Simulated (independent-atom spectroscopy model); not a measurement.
Calculated: angle-resolved photoelectron peak ratio of a uniform film on a substrate, with effective attenuation lengths from TPP-2M inelastic mean free paths (nominal band gaps) corrected for elastic scattering by the single-scattering albedo, Dirac-Hartree-Slater cross sections, magic-angle geometry in the dipole approximation. Angles are from the surface normal. Film TiO₂ (4.11 g/cm³) on Si (2.33 g/cm³), photon energy 9251.7 eV, peaks Ti 1s (film) and Si 1s (substrate).

Attenuation lengths: 6.46 nm for the film peak in the film, 10.4 nm for the substrate peak in the film and 12.1 nm in the substrate.

Question: The model is R = R∞·[1 − exp(−d/(L_f cos θ))]/exp(−d/(L_s cos θ)), with L_f and L_s the lengths of the film and substrate peaks in the film, and R∞ = 1.785 the ratio of the two bulk signals. How thick is the film?

```
emission angle (°)  film/substrate ratio
                 0                  23.4
                10                  24.4
                20                  27.8
                30                  35.3
                40                  52.3
                45                  69.4
                50                   100
                55                   163
```

Answer: d = 27 nm. At normal emission 1 − exp(−d/L_f) = 0.985 and exp(−d/L_s) = 0.0750, which gives R ≈ 23.4.
